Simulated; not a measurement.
# PrMg3 and its competing phases

All numbers below come from an electronic-structure code, DFT PBE, scalar-relativistic, plane waves, PAW, and for the lanthanide a 4f-in-core norm-conserving potential. Settings: cutoff 660 eV, Γ-centred meshes spaced at most about 0.3 Å⁻¹, and about 0.25 Å⁻¹ or finer for metals (2π included), Gaussian smearing. No spin polarisation.

Energies over the elements count from the elements' standard structures at the same level, with no fitted energy shifts.

These are static total energies at zero pressure.

The competitors are the elements and 4 reference phases of this chemical system (from databases or known types: PrMg, PrMg12, PrMg2, PrMg3), relaxed at the same level; other known phases may be missing.

The candidate was reached from: EuBi3 type (Pm-3m).

```cif
data_structure
_symmetry_space_group_name_H-M 'Pm-3m'
_symmetry_Int_Tables_number 221
_cell_length_a 4.7669
_cell_length_b 4.7669
_cell_length_c 4.7669
_cell_angle_alpha 90.000
_cell_angle_beta 90.000
_cell_angle_gamma 90.000
_cell_volume 108.32
loop_
_atom_site_label
_atom_site_type_symbol
_atom_site_symmetry_multiplicity
_atom_site_Wyckoff_symbol
_atom_site_fract_x
_atom_site_fract_y
_atom_site_fract_z
_atom_site_occupancy
Pr1 Pr 1 a 0.00000 0.00000 0.00000 1
Mg1 Mg 3 c 0.50000 0.50000 0.00000 1
```

Question: Is it stable, and against what?

Answer: Not the lowest form: another structure of the same formula lies lower. Its formation energy is -0.065 eV/atom. The lowest competing phase at this composition is this:

```csv
phase,space group,source,share of atoms,ΔE_f (eV/atom)
PrMg3,Fm-3m (No. 225),Materials Project,1.0000,-0.133
```

The candidate lies 68 meV/atom above this phase (69 meV/atom from unrounded values). The candidate matches no cell in the subsets of the Crystallography Open Database and the Materials Project at hand. It is metastable at best. Whether it is a true minimum wasn't tested by phonons. It has the Cu3Au (L1_2) type.

The lanthanide is trivalent by construction, without f bands, f moments or other valences. The reference runs of the other elements, and any phases without the lanthanide, used 420 eV, which shifts energies against them by under 10 meV/atom. The lanthanide's reference is the lowest of its hcp, dhcp and fcc cells.
